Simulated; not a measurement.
SrO (rock salt, Fm-3m) at seven volumes, HSE06 in a plane-wave PAW code, scaled uniformly. One row is withheld.

```csv
V (Å³/atom),P (GPa)
15.569,10.78
16.082,6.58
16.595,3.03
17.108,0.01
17.622,-2.55
18.135,?
18.648,-6.58
```

Task: Fit the shown pressures and predict the withheld one.

Result: P = (3/2)B₀(x^(7/2) − x^(5/2))[1 + (3/4)(B′ − 4)(x − 1)] with x = (V₀/V)^(2/3). Least squares on the six rows gives V₀ = 17.110 Å³/atom, B₀ = 92.5 GPa, B′ = 4.45. At V = 18.135, x = 0.9620 and P = -4.73 GPa. The run itself gave -4.73 GPa.

The HSE06 relaxation kept the symmetry of its start.

Potentials: the later of the program's two PAW sets.
